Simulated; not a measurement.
Sb$_{3}$Rh in space group Im-3 (No. 204; Rh on 8c, Sb on 24g) at seven volumes, PBEsol in a plane-wave PAW code, shape and atoms relaxed at each. One row is withheld.

```csv
V (Å³/atom),P (GPa)
22.491,11.88
23.232,7.20
23.974,3.28
24.715,0.00
25.457,?
26.198,-5.07
26.940,-7.00
```

Fit the shown pressures and predict the withheld one.

P = (3/2)B₀(x^(7/2) − x^(5/2))[1 + (3/4)(B′ − 4)(x − 1)] with x = (V₀/V)^(2/3). Least squares on the six rows gives V₀ = 24.714 Å³/atom, B₀ = 100 GPa, B′ = 4.87. At V = 25.457, x = 0.9804 and P = -2.76 GPa. The run itself gave -2.76 GPa.

The workflow started from an entry of the Crystallography Open Database (COD). Whether it is the stable phase at ambient conditions was not checked. The cell was relaxed with PBEsol under the symmetry of its start; whether a distortion lowers the energy is not shown. The run is not spin-polarised. Scalar-relativistic: spin–orbit coupling is off unless named, which matters more the heavier the elements.

Potentials: the later of the program's two PAW sets.
